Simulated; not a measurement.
Question: Each is relaxed and computed with r²SCAN in a plane-wave PAW code. Which is the only metal?
(A) K2PdC2, P-3m1 (K on 2d, Pd on 1a, C on 2c)
(B) Mo2C, P-3m1 (Mo on 2d, C on 1b)
(C) Y2CI2, P-3m1 (Y on 2d, C on 1a, I on 2d)
(D) Ho2CF2, P-3m1 (Ho on 2d, C on 1a, F on 2d)

Answer: B, Mo2C, P-3m1 (Mo on 2d, C on 1b). Mo2C: metal; Y2CI2: gap 0.85 eV (indirect); K2PdC2: gap 1.58 eV; Ho2CF2: gap 1.27 eV (indirect). The 4f shell is in the valence, and the state reached may lie above the lowest one. Spin orders computed, not proven ground states: Ho2CF2, P-3m1 (Ho on 2d, C on 1a, F on 2d) ferromagnetic. Standing as an ambient phase not checked: Mo2C, P-3m1 (Mo on 2d, C on 1b); Y2CI2, P-3m1 (Y on 2d, C on 1a, I on 2d); K2PdC2, P-3m1 (K on 2d, Pd on 1a, C on 2c); Ho2CF2, P-3m1 (Ho on 2d, C on 1a, F on 2d). Weakly bound layers, chains or molecules computed without a dispersion correction, so cells and soft constants are ill determined: Y2CI2, P-3m1 (Y on 2d, C on 1a, I on 2d). All cells were relaxed under the symmetry of their starts (and spin orders); stability against distortions was not tested throughout. Rows with no word on spin ran without spin polarisation. No Hubbard U is applied. Scalar-relativistic: spin–orbit coupling is off unless named, which matters more the heavier the elements.

Potentials: the later of the program's two PAW sets.
